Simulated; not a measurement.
Values for one crystal, relaxed and computed with plane-wave PAW PBEsol; other levels are named.

Volume per atom: 17.89 Å³
Electronic character: metallic (no gap)
Debye temperature from the elastic constants: 417 K
Elastic constants (relaxed ions, GPa): C11 = 341, C12 = 90.4, C44 = 106
Zone-centre stability: no imaginary mode at Γ
Gap with spin–orbit coupling: none (metallic)
Mechanical stability: stable (all eigenvalues of C positive)

Task: Pick the material that matches.
A. BeSe, CsCl type
B. MoN2, R3m (Mo on 3a, N on 3a, N on 3a)
C. TeMo, CsCl type
D. ReC, CsCl type

Result: C, TeMo, CsCl type

Space group Pm-3m (CsCl type). The start of the workflow was typed in or built on a structure type; neither database checked (COD, Materials Project) lists it. Whether it is the stable phase at ambient conditions was not checked. Symmetry was held in the PBEsol relaxation. No spin polarisation was allowed. Its formation energy is positive at this level, so the cell may be metastable or incomplete. As this level gives no gap, shear constants depend on the k-mesh and smearing (Fermi–Dirac, 0.1 eV here). Scalar-relativistic: spin–orbit coupling is off unless named, which matters more the heavier the elements.

Potentials: the earlier of the program's two PAW sets. The files were generated under PBE; for other functionals the program regenerates the frozen cores, and for LDA and PBEsol the local potential too.
